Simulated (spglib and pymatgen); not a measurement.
# MnNi$_{3}$ in Pm-3m

Space group Pm-3m (No. 221); a = 3.5435 Å, b = 3.5435 Å, c = 3.5435 Å, α = 90.00°, β = 90.00°, γ = 90.00°

```tsv
atom	site	symmetry	x	y	z
Mn	1a	m-3m	0.0000	0.0000	0.0000
Ni	3c	4/mm.m	0.0000	0.5000	0.5000
```

Question: Expand the sites to the full conventional cell.

Answer: 4 atoms, in fractional coordinates:

```
atom       x       y       z
----  ------  ------  ------
Mn    0.0000  0.0000  0.0000
Ni    0.0000  0.5000  0.5000
Ni    0.5000  0.0000  0.5000
Ni    0.5000  0.5000  0.0000
```

The structure is the DFT-relaxed one (GGA, GGA+U or r2SCAN) of Materials Project entry mp-11501. (spglib and pymatgen; tolerance 0.01 Å.)
